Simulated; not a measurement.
# Zn2InO and its competing phases

Method: DFT PBE, scalar-relativistic, plane waves, PAW. Settings: cutoff 420 eV, Γ-centred meshes spaced at most about 0.3 Å⁻¹, and about 0.25 Å⁻¹ or finer for metals (2π included), Gaussian smearing. No spin polarisation.

Energies over the elements count from the elements' standard structures at the same level (O₂ as a molecule), with no fitted energy shifts.

All energies are static (0 K, no zero-point motion). In Zn2InO P4mm an odd number of electrons in the primitive cell allows no gap without spin; a larger cell or a magnetic state could open one.

The competitors are the elements and 9 reference phases of this chemical system (from databases or known types, among them In2O3, InO2, Zn3In, Zn3In2O6, Zn5O12, ZnIn2O4, ZnIn3, ZnO), relaxed at the same level; other known phases may be missing.

The candidate was reached from: In2SnPb type (P4mm).

```
Zn In O
1.0
     3.02692    0.00000    0.00000
     0.00000    3.02692    0.00000
     0.00000    0.00000    7.38782
Zn In O
2 1 1
Direct
  0.00000 0.00000 0.50688
  0.50000 0.50000 0.72454
  0.50000 0.50000 0.19043
  0.00000 0.00000 0.07816
```

**Question.** Where does it stand against these competitors?

**Answer.** Not stable. Its formation energy is -0.209 eV/atom. The lowest competing mixture at this composition is this:

```json
{"phase": "Zn", "space group": "-", "source": "element", "share of atoms": "0.2500", "ΔE_f (eV/atom)": "-0.0039"}
{"phase": "In", "space group": "-", "source": "element", "share of atoms": "0.2500", "ΔE_f (eV/atom)": "-0.0017"}
{"phase": "ZnO", "space group": "P6_3mc (No. 186)", "source": "Materials Project", "share of atoms": "0.5000", "ΔE_f (eV/atom)": "-1.424"}
```

The lowest database cells of Zn (-0.0039) and In (-0.0017) lie slightly below the reference, hence the non-zero entries.

The mixture lies at -0.713 eV/atom, and the candidate lies 0.50 eV/atom above it. The candidate matches no cell in the subsets of the Crystallography Open Database and the Materials Project at hand. A phase this far over the hull is unlikely to be made.
